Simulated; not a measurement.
A starting guess for ZnO:

```
CELL_PARAMETERS angstrom
      2.89196     0.00000     0.00000
      0.00000     2.89196     0.00000
      0.00000     0.00000     5.09219
ATOMIC_POSITIONS crystal
  Zn 0.00000 0.50000 0.00000
  Zn 0.50000 0.00000 0.50000
  O  0.00000 0.00000 0.25000
  O  0.00000 0.00000 0.75000
```

### Question
What pressure does PBE in a plane-wave PAW code find here?

### Answer
27.5 GPa.

### Question
Cell and atoms are relaxed under the start's symmetry. What changes?

### Answer
The volume grows by 16.3 % and the energy changes by -134 meV/atom; space group P4_2/mmc. Structure at the end of this first relaxation, on a coarse k-mesh:
```
CELL_PARAMETERS angstrom
      3.02676     0.00000     0.00000
      0.00000     3.02676     0.00000
      0.00000     0.00000     5.40796
ATOMIC_POSITIONS crystal
  Zn 0.00000 0.50000 0.00000
  Zn 0.50000 0.00000 0.50000
  O  0.00000 0.00000 0.25000
  O  0.00000 0.00000 0.75000
```

A made-up cell: these elements were put on the sites of a structure type; neither database checked (COD, Materials Project) lists it. It is not the phase usual at ambient conditions (space group No. 186). The cell was relaxed with PBE under the symmetry of its start; whether a distortion lowers the energy is not shown.

Potentials: the later of the program's two PAW sets.
